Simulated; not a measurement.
input.yaml:

```yaml
crystal:
  lattice:
    - [2.2708810455, 1.3110937829, 6.8657286675]
    - [-2.2708810455, 1.3110937829, 6.8657286675]
    - [0.0, -2.6221875658, 6.8657286675]
  atoms:
    - { symbol: Ac, position: [0.0, 0.0, 0.0] }
    - { symbol: S, position: [0.252, 0.252, 0.252] }
    - { symbol: S, position: [0.748, 0.748, 0.748] }
basis:
  ecutwfc: 600
  ecutrho_ratio: 5
kpoints:
  mp_grid: { grid: [6, 6, 6] }
hamiltonian:
  xc: pbe
scf:
  occupations: { method: gaussian, width: 0.05 }
output:
  forces: true
  stress: true
  eigenvalues: true
```

The cell came from substitution into a structure type; no database entry of this phase was matched, which doesn't show that none exists.

What the program printed, in part:

```
Pseudopotentials: kind: paw
Pseudopotential: Ac, paw, valence charge 21, recommended cutoff 590 eV (normal), Ac.paw
Pseudopotential: S, paw, valence charge 6, recommended cutoff 420 eV (normal), S.paw
Crystal: 3 atoms, lattice volume = 122.650 Å³
Basis set: ecut = 600 eV, 4083 PW (Γ), FFT grids on a1−a3, a2−a3, a3, exchange–correlation on 90×90×144 points (8 copies of the dense FFT grid, shifted against one another)
Bands: 21, of which v1, the nominal top of the filled ones, is band 17 counted from 1 (16 counted from 0)
Symmetry: 12 space group operations
Space group: R-3m (ITA 166), of the structure as read, at distance tolerance 5.0e-5 Å
k-points: 32 of 216
Initial density: superposition of atomic densities (chi_scale 0.1, normalization cell, long waves kept (reshape's long-wave potential 0.07 eV rms))
Initial wavefunctions: pseudopotential atomic-orbital guess
Functional: x = pbe(κ = 0.804, μ = 0.21951), c = pbe(β = 0.06672)
```

SCF trace (energy estimate counted from the last row):
```tsv
iteration	ΔE (eV)	density residual (eV)
1	-1.287	5.32e0
2	-0.153	7.04e-1
3	-0.075	2.81e-1
4	-0.019	6.83e-2
5	-1.3e-03	4.81e-3
6	4.0e-06	2.00e-4
7	5.5e-05	9.26e-6
8	0.000	4.47e-7
9	0.000	4.44e-9
```

```
SCF 1 converged in 9 iterations: F = -17842.219635 eV  dr2 = 4.44e-9
SCF converged after 9 iterations
Free energy (F): -17842.219635 eV
E sigma→0 (E₀):  -17842.213956 eV
Entropy (-TS):   -0.011359 eV (-3.786 meV/atom)
Fermi energy:    3.246765 eV
--- Forces (eV/Å), atoms counted from 1 ---
  atom   1  Ac     0.00000000     0.00000000     0.00000000
  atom   2  S      0.00000000     0.00000000     1.07883474
  atom   3  S      0.00000000     0.00000000    -1.07883474
--- Stress (GPa, compression-positive) ---
       -3.094366       0.000000       0.000000
        0.000000      -3.094366       0.000000
        0.000000       0.000000      -5.682704
  P = ⅓ Tr σ = -3.9571 GPa (-39.571 kbar)
```

In short (PBE): pressure -4.0 GPa, gap on the mesh zero (metallic), largest force component 1.079 eV/Å.

No spin–orbit coupling, a notable omission for heavy elements. The cell is a metal with an odd number of electrons, and spin polarisation wasn't tried. The k-mesh is coarse, so small energy differences aren't converged.

Timing: the PBE single point behind this (3 atoms in its input) took 11 s on 2 threads (processor not recorded). The program was a development build.
